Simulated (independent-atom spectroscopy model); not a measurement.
## Yb₃Sn₅: neutron scattering length density

Material: Yb₃Sn₅, density 8.556 g/cm³ (from a cell in the Crystallography Open Database). Computed from tabulated neutron scattering lengths and cross sections; absorption goes as the wavelength, and magnetic scattering is left out.

Wavelength 4.75 Å.

| Item | Value |
| --- | --- |
| Scattering length density | 3.17 × 10⁻⁶ Å⁻² |
| Critical q | 0.0126 Å⁻¹ |
| Absorption coefficient | 1.32 cm⁻¹ |
| Incoherent coefficient | 0.0561 cm⁻¹ |
| N × coherent cross section (no crystal structure) | 0.383 cm⁻¹ |
| 1/e length, absorption and incoherent | 7.29 mm |
| X-ray scattering length density at Cu Kα (rₑNΣf₁, Henke) | 57.2 × 10⁻⁶ Å⁻² |
